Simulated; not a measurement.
Input:

Input:
```yaml
crystal:
  lattice:
    - [0.0, 2.6389661383, 2.6389661383]
    - [2.6389661383, 0.0, 2.6389661383]
    - [2.6389661383, 2.6389661383, 0.0]
  atoms:
    - { symbol: La, position: [0.0, 0.0, 0.0] }
kpoints:
  mp_grid: { grid: [10, 10, 10] }
  band_path:
    path:
      - [[0.0, 0.0, 0.0], [0.5, 0.0, 0.5], [0.625, 0.25, 0.625]]  # Γ-X-U
      - [[0.375, 0.375, 0.75], [0.0, 0.0, 0.0], [0.5, 0.5, 0.5], [0.5, 0.25, 0.75], [0.5, 0.0, 0.5]]  # K-Γ-L-W-X
    npoints: 12
hamiltonian:
  xc: r2scan
  pseudopotentials: { kind: paw }
magnetization: { noncollinear: true, spin_orbit: true }
scf:
  n_extra_bands: 13
  convergence: { dr2_threshold: 0.0000000001 }
  occupations: { method: gaussian, width: 0.05 }
output: { eigenvalues: true }
```

Output (shortened):

```
Pseudopotential: La, paw_fr, valence charge 11
Functional definition: r2SCAN
non-collinear run that drives no moment, with spin-orbit …
Crystal: 1 atoms, lattice volume = 36.756 Å³
Basis set: ecut = 500 eV, 941 PW (Γ), exchange–correlation on 120×120×120 points (64 copies of the dense FFT grid, shifted against one another)
Bands: 24, of which v1, the nominal top of the filled ones, is band 11 counted from 1 (10 counted from 0)
Symmetry: 48 space group operations + 48 with time reversal
k-points: 47 of 1000
Projection manifold: j_resolved (fully-relativistic pseudo-atomic orbitals)
iter 1 solved again at ethr=2.70e-3 eV; its pass at ethr=3.10e-3 eV (dr2=2.97e-1 eV) is discarded
SCF iter   1: F=—  HF=-6250.712416 eV  |F-HF|=—  |Δ(HF+E_count)|=         —  Δρ=2.72e-2  dr2=3.05e-1  dr2_τ=6.27e-4  dr2_m=0.00e0 (ungated)  ethr=2.70e-3  |M|=0.00e0 ∫|m|=0.00e0 μB  |m|>n=0.0e0 m-floor=0.0e0 τ_xc=0.0e0  β_m=0.30  ⟨swp⟩=1.0  Hψ=3641  notcnv=0
preconditioner: auto → none
SCF iter   2: F=—  HF=-6250.715017 eV  |F-HF|=—  |Δ(HF+E_count)|=   2.60e-3  Δρ=1.96e-2  dr2=1.59e-1  dr2_τ=8.74e-4  dr2_m=0.00e0 (ungated)  ethr=2.70e-3  |M|=0.00e0 ∫|m|=0.00e0 μB  |m|>n=0.0e0 m-floor=0.0e0 τ_xc=0.0e0  β_m=0.64  ⟨swp⟩=3.1  Hψ=995  notcnv=0
SCF iter   3: F=—  HF=-6250.650106 eV  |F-HF|=—  |Δ(HF+E_count)|=   6.49e-2  Δρ=1.48e-3  dr2=7.86e-4  dr2_τ=1.65e-5  dr2_m=0.00e0 (ungated)  ethr=1.45e-3  |M|=0.00e0 ∫|m|=0.00e0 μB  |m|>n=0.0e0 m-floor=0.0e0 τ_xc=0.0e0  β_m=0.70  ⟨swp⟩=6.0  Hψ=1699  notcnv=0  defer=18
SCF iter   4: F=—  HF=-6250.651867 eV  |F-HF|=—  |Δ(HF+E_count)|=   1.76e-3  Δρ=4.56e-4  dr2=5.76e-5  dr2_τ=1.06e-6  dr2_m=0.00e0 (ungated)  ethr=7.14e-6  |M|=0.00e0 ∫|m|=0.00e0 μB  |m|>n=0.0e0 m-floor=0.0e0 τ_xc=0.0e0  β_m=0.79  ⟨swp⟩=2.5  Hψ=1186  notcnv=0  defer=206
SCF iter   5: F=—  HF=-6250.651906 eV  |F-HF|=—  |Δ(HF+E_count)|=   3.83e-5  Δρ=8.35e-5  dr2=1.33e-6  dr2_τ=1.18e-8  dr2_m=0.00e0 (ungated)  ethr=5.24e-7  |M|=0.00e0 ∫|m|=0.00e0 μB  |m|>n=0.0e0 m-floor=0.0e0 τ_xc=0.0e0  β_m=0.90  ⟨swp⟩=2.7  Hψ=910  notcnv=0  defer=236
SCF iter   6: F=—  HF=-6250.651910 eV  |F-HF|=—  |Δ(HF+E_count)|=   4.41e-6  Δρ=1.06e-5  dr2=3.54e-8  dr2_τ=4.42e-10  dr2_m=0.00e0 (ungated)  ethr=1.21e-8  |M|=0.00e0 ∫|m|=0.00e0 μB  |m|>n=0.0e0 m-floor=0.0e0 τ_xc=0.0e0  β_m=0.91  ⟨swp⟩=2.0  Hψ=691  notcnv=0  defer=236
SCF iter   7: F=—  HF=-6250.651910 eV  |F-HF|=—  |Δ(HF+E_count)|=   1.87e-8  Δρ=8.70e-7  dr2=2.80e-10  dr2_τ=8.80e-12  dr2_m=0.00e0 (ungated)  ethr=3.22e-10  |M|=0.00e0 ∫|m|=0.00e0 μB  |m|>n=0.0e0 m-floor=0.0e0 τ_xc=0.0e0  β_m=0.95  ⟨swp⟩=2.0  Hψ=704  notcnv=0  defer=236
SCF iter   8: F=-6250.651910 eV  HF=-6250.651910 eV  |F-HF|=1.82e-12  |Δ(HF+E_count)|=  3.63e-10  Δρ=2.62e-7  dr2=2.54e-11  dr2_τ=1.82e-13  dr2_m=0.00e0 (ungated)  ethr=1.00e-12  |M|=0.00e0 ∫|m|=0.00e0 μB  |m|>n=0.0e0 m-floor=0.0e0 τ_xc=0.0e0  ⟨swp⟩=7.0  Hψ=2332  notcnv=0
SCF 1 converged in 8 iterations: F = -6250.651910 eV  dr2 = 2.54e-11
NSCF: frozen V_eff on 74 k-points
SCF converged after 8 iterations
Magnetization: |M| = 0.0000 μB,  M = (+0.0000, +0.0000, +0.0000) μB
Absolute magnetization: 0.0000 μB (∫|m|)
  site 0: m = (+0.0000, +0.0000, +0.0000) μB, |m| = 0.0000 μB  (R = 1.54 Å)
Free energy (F): -6250.651910 eV
Harris-Foulkes:  -6250.651910 eV  (|F-HF|=1.82e-12)
Internal energy: -6250.649059 eV  (E = F + TS)
E sigma→0 (E₀):  -6250.650484 eV
Entropy (-TS):   -0.002851 eV (-2.851 meV/atom)
Fermi energy:    11.268015 eV
--- Per-component energies (eV) ---
  E_band       = -49.868854
  E_kinetic    = 193.098314
  E_local      = -328.783554  (includes V_loc(G=0)·N_el)
  E_nonlocal   = 92.603404
  E_hartree    = 103.572936
  E_xc         = -131.943157
  E_vxc        = -160.380802  (∫ρ·V_xc dr)
  E_paw        = -5422.484937  (= ΣΔE_a)
  E_vpaw       = -61.913729  (= ΣTr[D̂ρ^β])
  E_aug_tail   = 0.000000  (compensation charges beyond the density's cutoff)
  E_vtau       = 8.361719  (kinetic-family band-sum trace: ∫τ·v_τ [+ j·A + Jᵃ·Aᵃ] dr)
  E_ewald      = -756.779983
  E_core_change = 0.067918  (= ΣΔE_core)
  E_smearing   = -0.002851  (= −TS)
  E_closure    = 0.000000  (closes the sum)
  Σ components = -6250.651910   (vs F -6250.651910, Δ=0.00e0)
  [band-id]    e_kinetic+e_local+e_nonlocal+2·e_hartree+e_vxc+e_vpaw+e_augmentation_tail+e_vtau = -49.868775   (vs E_band -49.868854, Δ=7.85e-5)
--- Band table (eV; the first three rows and the last of 47) ---
  k-point 0: bands = ["-22.7140", "-22.7140", "-7.0194", "-7.0194", "-4.4653", "-4.4653", "-4.4653", "-4.4653", "7.9656", "7.9656", "12.7811", "12.7811", "12.8781", "12.8781", "12.8781", "12.8781", "13.0064", "13.0064", "13.3257", "13.3257", "13.3257", …
  k-point 1: bands = ["-22.6931", "-22.6931", "-7.0732", "-7.0732", "-4.5908", "-4.5908", "-4.4853", "-4.4853", "8.2793", "8.2793", "12.2170", "12.2170", "12.9287", "12.9287", "13.0034", "13.0034", "13.2447", "13.2447", "13.3211", "13.3211", "13.4442", …
  k-point 2: bands = ["-22.6378", "-22.6378", "-7.2242", "-7.2242", "-4.8860", "-4.8860", "-4.5368", "-4.5368", "9.0133", "9.0133", "11.7953", "11.7953", "12.9620", "12.9620", "13.0453", "13.0453", "13.1710", "13.1710", "13.3312", "13.3312", "13.4607", …
  k-point 46: bands = ["-22.4139", "-22.4139", "-7.7204", "-7.7204", "-5.5506", "-5.5506", "-5.2015", "-5.2015", "10.1721", "10.1721", "11.0781", "11.0781", "12.3978", "12.3978", "12.9840", "12.9840", "13.4819", "13.4819", "13.5476", "13.5476", "13.8881", …
```

Cost: around 18 core-seconds (rough) on shared cores.

Space group Fm-3m (fcc (Cu type)). This is a known high-temperature phase of the composition, computed here at zero pressure and temperature. The cell was relaxed with r²SCAN under the symmetry of its start; its stability against distortions is not shown here.

Potentials: the later of the program's two PAW sets.

The program is a plane-wave DFT code.
